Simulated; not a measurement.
TiRh (L1₀ or tetragonal B2, P4/mmm) at seven volumes, DFT-PBE with PAW potentials, shape and atoms relaxed at each. One row is withheld.

```tsv
V (Å³/atom)	P (GPa)
13.635	22.03
14.084	13.46
14.534	6.19
14.983	0.01
15.433	-5.24
15.882	-9.69
16.332	?
```

Question: Fit the shown pressures and predict the withheld one.

Answer: P = (3/2)B₀(x^(7/2) − x^(5/2))[1 + (3/4)(B′ − 4)(x − 1)] with x = (V₀/V)^(2/3). Least squares on the six rows gives V₀ = 14.984 Å³/atom, B₀ = 189 GPa, B′ = 4.42. At V = 16.332, x = 0.9442 and P = -13.47 GPa. The run itself gave -13.46 GPa.

The first step of the workflow began from a Materials Project structure, measured or hypothetical; the Crystallography Open Database files this formula in space group No. 123, but the cells were not matched. Its standing as an ambient phase is unchecked. Symmetry was held in the PBE relaxation; of distortions, only those at the zone centre were tested. No spin polarisation was allowed.

Potentials: the later of the program's two PAW sets.
